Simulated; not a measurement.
Data:

Sn2PbSe3:
```xyz
6
Lattice="4.2447 0.0000 0.0000 -2.1223 3.6760 0.0000 0.0000 0.0000 10.3924" Properties=species:S:1:pos:R:3 pbc="T T T"
Sn     0.0000     2.4507     6.8951
Sn     2.1223     1.2253     3.4973
Pb     0.0000     0.0000     0.0000
Se     0.0000     2.4507     1.8068
Se     2.1223     1.2253     8.5856
Se     0.0000     0.0000     5.1962
```

This is the PBEsol-relaxed structure.

**Question.** All from plane-wave PAW PBEsol, unless another level is named. Give the electronic character.

**Answer.** no gap, with almost no states at the Fermi level (zero-gap or semimetallic).

**Question.** Next, the gap with spin–orbit coupling?

**Answer.** about 0.39 eV on the mesh and path.

**Question.** What about the formation energy from the elements (no fitted shifts)?

**Answer.** -0.46 eV/atom.

Space group P-3m1. The workflow started from a Materials Project entry (that database holds measured and hypothetical structures alike); the Crystallography Open Database copy checked does not list it. With Sn and Pb taken as one species the cell has the higher symmetry Fm-3m, so it may be an ordered model of a mixed-site phase. Whether it is the stable phase at ambient conditions was not checked. The PBEsol relaxation kept the symmetry of its start; of distortions, only those at the zone centre were tested. The references are the lowest solids computed at this level, not always the standard phases. Scalar-relativistic: spin–orbit coupling is off unless named, which matters more the heavier the elements.

Potentials: the later of the program's two PAW sets.
